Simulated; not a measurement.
One crystal and one scan (scan of one atom of the cell) at two levels, PBE (plane waves to 420 eV, PAW, scalar-relativistic) and r2SCAN (plane waves to 500 eV, PAW, scalar-relativistic), each from its own relaxed cell, both on a 10×10×10 Gamma-centred k mesh.

The crystal is hypothetical TaGe$_{2}$ (fluorite); one Ta atom of a 3-atom cell moves by s along Cartesian z, with its periodic images.

Energies are smeared free energies. Spin-orbit coupling is left out, though Ta is heavy. TaGe2 is run without spin polarisation. TaGe2 was placed on the fluorite prototype; in this space group it isn't among the measured cells at hand, so it is a hypothetical phase, unless it forms under other conditions. TaGe2 was relaxed with its symmetry unable to fall. (PBE) On this mesh the relaxed cell isn't quite at rest: it carries a pressure of -0.1 GPa (compression positive) at the zero of the scan. With partly filled bands, energies and forces of such displacements shift with the k mesh and the smearing. Both scans cover s from -0.810 to 0.810 Å.

```json
[
 {"quantity": "Lattice constant a (Å)", "run 1": "6.230", "run 2": "6.274"},
 {"quantity": "Energy at s = 0.810 Å (meV/cell)", "run 1": "1815", "run 2": "1710"},
 {"quantity": "Force along the line at s = -0.810 Å (eV/Å)", "run 1": "4.953", "run 2": "4.677"},
 {"quantity": "Force constant k = d²E/ds² at s = 0 (finite differences) (eV/Å²)", "run 1": "5.89", "run 2": "5.05"}
]
```

Problem. Which run is which level?

Solution. Run 2 is PBE, run 1 is r2SCAN. PBE gives the higher value for: lattice constant a. PBE gives the lower value for: energy at s = 0.810 Å; force along the line at s = -0.810 Å; force constant k = d²E/ds² at s = 0. Both give the same symmetry of the curve: even: the same for both signs. Neither level is exact: the differences show how much the result hangs on the functional.

(A displaced cell: forces are minus the slopes of the energy, force constants its curvatures, and phonons follow from these.)
